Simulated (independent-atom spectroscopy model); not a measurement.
X-ray reflectivity of Rh / WSe₂ / W / CeO₂ / SiO₂

Simulated: specular X-ray reflectivity by Parratt recursion with Névot-Croce roughness and Henke factors; no beam divergence or background; θ is the grazing angle of incidence, not 2θ. Photon energy 10000 eV; layers from the top.

```tsv
layer	density (g/cm³)	thickness (nm)	roughness of its top (nm)
Rh	11.92	22.2	0.67
WSe₂	9.13	17.7	0.87
W	17.61	11.7	0.97
CeO₂	6.74	51.9	0.24
SiO₂	2.2	substrate	0.12
```

(θ (°), log₁₀ R): (0.060, -0.01), (0.070, -0.01), (0.080, -0.01), (0.090, -0.01), (0.100, -0.01), (0.110, -0.02), (0.120, -0.02), (0.130, -0.02), (0.140, -0.02), (0.150, -0.02), (0.160, -0.02), (0.170, -0.03), (0.180, -0.03), (0.190, -0.03), (0.200, -0.03), (0.210, -0.03), (0.220, -0.04), (0.230, -0.04), (0.240, -0.04), (0.250, -0.04), (0.260, -0.05), (0.270, -0.05), (0.280, -0.06), (0.290, -0.06), (0.300, -0.07), (0.310, -0.07), (0.320, -0.08), (0.330, -0.09), (0.340, -0.11), (0.350, -0.12), (0.360, -0.15), (0.370, -0.21), (0.380, -0.36), (0.390, -0.46), (0.400, -0.50), (0.410, -1.00), (0.420, -1.36), (0.430, -0.68), (0.440, -0.60), (0.450, -0.81), (0.460, -1.36), (0.470, -1.62), (0.480, -1.35), (0.490, -1.39), (0.500, -1.73), (0.510, -1.57), (0.520, -1.51), (0.530, -1.62), (0.540, -1.77), (0.550, -1.83)

The reflectivity stays below one half from 0.38° on. Away from its ends the grid shows 3 minima deeper than 0.02 in log₁₀ R, and log₁₀ R is -1.8 at 0.55°. Above the critical angle this step would barely resolve the fastest fringes.
